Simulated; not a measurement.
A starting guess for InP:

```
CELL_PARAMETERS angstrom
      3.97083     0.00000     0.00000
     -1.98542     3.43884     0.00000
      0.00000     0.00000     5.53437
ATOMIC_POSITIONS crystal
  In 0.00000 0.00000 0.00000
  In 0.00000 0.00000 0.50000
  P  0.33333 0.66667 0.25000
  P  0.66667 0.33333 0.75000
```

Q: What pressure does r²SCAN (plane waves, PAW) find here?

A: 15.7 GPa.

Q: Cell and atoms are relaxed under the start's symmetry. What changes?

A: The volume grows by 11.5 % and the energy changes by -301 meV/atom; space group P6_3/mmc. Structure at the end of this first relaxation, on a coarse k-mesh:
```
CELL_PARAMETERS angstrom
      3.84496     0.00000     0.00000
     -1.92248     3.32983     0.00000
      0.00000     0.00000     6.58396
ATOMIC_POSITIONS crystal
  In 0.00000 0.00000 0.00000
  In 0.00000 0.00000 0.50000
  P  0.33333 0.66667 0.25000
  P  0.66667 0.33333 0.75000
```

The start of the workflow was typed in or built on a structure type; neither database checked (COD, Materials Project) lists it. It is not the phase usual at ambient conditions (space group No. 216). Symmetry was held in the r²SCAN relaxation; its stability against distortions is not shown here.

Potentials: the earlier of the program's two PAW sets. The files were generated under PBE; for other functionals the program regenerates the frozen cores, and for LDA and PBEsol the local potential too.
